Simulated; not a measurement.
Values for one crystal, relaxed and computed with r²SCAN (plane waves, PAW); other levels are named.

* **Volume per atom**: 18.27 Å³
* **Electronic character**: metallic (no gap)
* **Density of states at the Fermi level**: 1.0 states/eV per atom (mean over ±0.08 eV)
* **Formation energy from the elements (no fitted shifts)**: -0.46 eV/atom

**Question.** Which of these materials gives this?
A) GdSe2, P4/nmm (Gd on 2c, Se on 2a, Se on 2c)
B) CeFeSi, P4/nmm (Ce on 2c, Fe on 2a, Si on 2c)
C) CeB2Ir3, P6/mmm (Ir on 3g, B on 2c, Ce on 1a)
D) LaSiNi4, Cmmm (La on 2a, Si on 2c, Ni on 4i, Ni on 4f)

**Answer.** B, CeFeSi, P4/nmm (Ce on 2c, Fe on 2a, Si on 2c)

The first step of the workflow began from a Materials Project structure, measured or hypothetical; the Crystallography Open Database copy checked does not list it. Whether it is the stable phase at ambient conditions was not checked. The cell was relaxed with r²SCAN under the symmetry of its start, as lowered by the spin order; its stability against distortions is not shown here. Magnetic state: ferrimagnetic, chosen from 2 collinear starts compared on coarse meshes (ties went to the first, and starts can fall back to one state), not a proven ground state. Caveat: open 4f shells can settle in a state that is not the lowest. Other orbital occupations within this spin state were not tried. No Hubbard U is applied. The references are the lowest solids computed at this level, not always the standard phases. Scalar-relativistic: spin–orbit coupling is off unless named, which matters more the heavier the elements.

Potentials: the later of the program's two PAW sets.
